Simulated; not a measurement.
A plane-wave DFT run (scalar-relativistic PAW potentials unless the input names others): input and command.

```yaml
crystal:
  lattice:
    - [6.2133463723, 0.0, 0.0]
    - [-3.1066731861, 5.3809158009, 0.0]
    - [0.0, 0.0, 25.3414700864]
  atoms:
    - { symbol: La, position: [0.3333333333, 0.6666666666, 0.3354185835] }
    - { symbol: Mg, position: [0.6666666667, 0.3333333333, 0.3604426649] }
    - { symbol: La, position: [0.0, 0.0, 0.3854667462] }
    - { symbol: Mg, position: [0.4976578963, 0.5023421038, 0.4579259454] }
    - { symbol: Mg, position: [0.4976578963, -0.0046842075, 0.4579259454] }
    - { symbol: Mg, position: [0.0046842075, 0.5023421038, 0.4579259454] }
    - { symbol: La, position: [0.0, 0.0, 0.533950906] }
    - { symbol: Mg, position: [0.3333333333, 0.6666666666, 0.5618320771] }
    - { symbol: La, position: [0.6666666667, 0.3333333333, 0.5730583958] }
    - { symbol: "N", position: [1.1666666667, 0.5833333334, 0.625559191] }
basis:
  ecutwfc: 420
kpoints:
  mp_grid: { grid: [6, 6, 1] }
hamiltonian:
  xc: pbe
scf:
  occupations: { method: gaussian, width: 0.1 }
  algorithm: density_mixing
output:
  forces: true
  eigenvalues: true
efield:
  axis: 3
  dipole_correction: true
  ramp_width: 0.04
```

```bash
dft run input.yaml --threads 4 --pin off --max-ram 10240MiB --backend cpu --events-out ev --progress --plain --runs-dir out
```

Abridged log:
```
Basis set: ecut = 420 eV, 16591 PW (Γ), exchange–correlation on 90×90×360 points (8 copies of the dense FFT grid, shifted against one another)
Bands: 60, of which v1, the nominal top of the filled ones, is band 50 counted from 1 (49 counted from 0)
Symmetry: 2 space group operations
k-points: 13 of 36 (time reversal used)
SCF iter   1: F=—  HF=-34998.906915 eV  |F-HF|=—  |Δ(HF+E_count)|=         —  Δρ=4.00e-3  dr2=1.44e0  ethr=1.77e-3  p=-0.401 e·Å  D=-8.57e-2 V/Å  ΔV_dip=2.17 eV  dr2_dipole=5.27e-1  V_vac-E_F(+/−)=5.02/2.85 eV  ⟨swp⟩=13.7  Hψ=4289  notcnv=0
efield: sawtooth ramp at fractional position 0.9605 (placed from the atoms, in the widest stretch of the axis that holds none; the zero of the levels goes with the place), width 0.0400; the density the first Hamiltonian is built on has a dipole p = -0.401 e·Å; the dipole correction subtracts the counter field D = -8.57e-2 V/Å, which shifts the + side's vacuum level by +2.17 eV against the − side's; the planar-averaged density in the ramp window peaks in size at 2.2e-6 e/Å³
SCF iter   2: F=—  HF=-34998.863290 eV  |F-HF|=—  |Δ(HF+E_count)|=   4.36e-2  Δρ=1.63e-3  dr2=2.39e-2  ethr=1.45e-3  p=-0.374 e·Å  D=-7.98e-2 V/Å  ΔV_dip=2.02 eV  dr2_dipole=3.72e-3  V_vac-E_F(+/−)=4.98/2.96 eV  ⟨swp⟩=4.2  Hψ=1106  notcnv=0  defer=30
SCF iter   3: F=—  HF=-34998.869314 eV  |F-HF|=—  |Δ(HF+E_count)|=   6.02e-3  Δρ=7.41e-4  dr2=1.20e-2  ethr=2.41e-5  p=-0.363 e·Å  D=-7.74e-2 V/Å  ΔV_dip=1.96 eV  dr2_dipole=5.36e-4  V_vac-E_F(+/−)=4.94/2.98 eV  ⟨swp⟩=3.0  Hψ=1317  notcnv=0  defer=30
SCF iter   4: F=—  HF=-34998.868350 eV  |F-HF|=—  |Δ(HF+E_count)|=   9.64e-4  Δρ=2.27e-4  dr2=1.15e-3  ethr=1.21e-5  p=-0.361 e·Å  D=-7.71e-2 V/Å  ΔV_dip=1.95 eV  dr2_dipole=3.92e-5  V_vac-E_F(+/−)=4.93/2.97 eV  ⟨swp⟩=2.0  Hψ=1096  notcnv=0  defer=30
SCF iter   5: F=—  HF=-34998.868319 eV  |F-HF|=—  |Δ(HF+E_count)|=   3.04e-5  Δρ=7.44e-5  dr2=1.06e-4  ethr=1.17e-6  p=-0.360 e·Å  D=-7.68e-2 V/Å  ΔV_dip=1.95 eV  dr2_dipole=8.12e-6  V_vac-E_F(+/−)=4.92/2.98 eV  ⟨swp⟩=2.0  Hψ=1099  notcnv=0  defer=30
SCF iter   6: F=—  HF=-34998.868325 eV  |F-HF|=—  |Δ(HF+E_count)|=   5.88e-6  Δρ=2.02e-5  dr2=1.17e-5  ethr=1.07e-7  p=-0.359 e·Å  D=-7.67e-2 V/Å  ΔV_dip=1.94 eV  dr2_dipole=2.28e-6  V_vac-E_F(+/−)=4.92/2.98 eV  ⟨swp⟩=2.4  Hψ=1069  notcnv=0  defer=30
SCF iter   7: F=—  HF=-34998.868438 eV  |F-HF|=—  |Δ(HF+E_count)|=   1.13e-4  Δρ=9.54e-6  dr2=1.23e-6  ethr=1.19e-8  p=-0.359 e·Å  D=-7.66e-2 V/Å  ΔV_dip=1.94 eV  dr2_dipole=3.10e-8  V_vac-E_F(+/−)=4.92/2.98 eV  ⟨swp⟩=2.8  Hψ=1221  notcnv=0  defer=30
SCF iter   8: F=—  HF=-34998.868439 eV  |F-HF|=—  |Δ(HF+E_count)|=   1.19e-6  Δρ=2.86e-6  dr2=1.76e-7  ethr=1.24e-9  p=-0.359 e·Å  D=-7.66e-2 V/Å  ΔV_dip=1.94 eV  dr2_dipole=8.61e-9  V_vac-E_F(+/−)=4.92/2.98 eV  ⟨swp⟩=2.7  Hψ=1118  notcnv=0  defer=30
SCF iter   9: F=-34998.868440 eV  HF=-34998.868440 eV  |F-HF|=1.48e-8  |Δ(HF+E_count)|=   1.04e-7  Δρ=1.14e-6  dr2=2.43e-8  ethr=1.01e-10  p=-0.359 e·Å  D=-7.66e-2 V/Å  ΔV_dip=1.94 eV  dr2_dipole=4.73e-11  V_vac-E_F(+/−)=4.92/2.98 eV  ⟨swp⟩=24.4  Hψ=4260  notcnv=0
SCF 1 converged in 9 iterations: F = -34998.868440 eV  dr2 = 2.43e-8
SCF converged after 9 iterations
Free energy (F): -34998.868440 eV
Harris-Foulkes:  -34998.868440 eV  (|F-HF|=1.48e-8)
Internal energy: -34998.803789 eV  (E = F + TS)
E sigma→0 (E₀):  -34998.836114 eV
Entropy (-TS):   -0.064650 eV (-6.465 meV/atom)
Fermi energy:    0.109259 eV
Dipole field:    D = -0.076600 V/Å  (p = -0.358659 e·Å, saw-weighted, corrected)
Work function:   Φ+ = 4.9191 eV   Φ− = 2.9779 eV
Levels:          The Fermi level and band energies are counted from a zero that moves with the ramp; work functions are not
--- Forces (eV/Å), atoms counted from 1 ---
  atom   1  La     0.00925083     0.00534097     0.29708752
  atom   2  Mg     0.01173928     0.00677768    -0.35698718
  atom   3  La     0.05296467     0.03057917     0.09388063
  atom   4  Mg     0.00151921     0.01044611    -0.00778008
  atom   5  Mg     0.00980620    -0.00390738    -0.00778008
  atom   6  Mg    -0.04183208    -0.02415176    -0.16151611
  atom   7  La     0.16723806     0.09655494     0.18048694
  atom   8  Mg     0.89060402     0.51419047    -1.55394871
  atom   9  La     1.22506929     0.70729408     1.51701364
  atom  10  N     -2.32633616    -1.34311081    -0.00049665
```

Apart from outputs and empty bands, the input differs from a reference run on usual settings in scf.algorithm: left out → "density_mixing". The reference, at the same geometry (not necessarily relaxed), gave largest force 2.686 eV/Å, no gap on the mesh. This run converged in 9 SCF iterations with the reference's energy to 0.01 meV/atom, largest force 2.686 eV/Å, no gap on the mesh.

Spin-orbit coupling is left out, which matters for the bands of heavy elements. Spin polarisation was left out, and a magnetic state may lie lower.

The run took 16 s on 4 threads of Arm Neoverse V2 (shared host), peak memory 1.7 GiB.
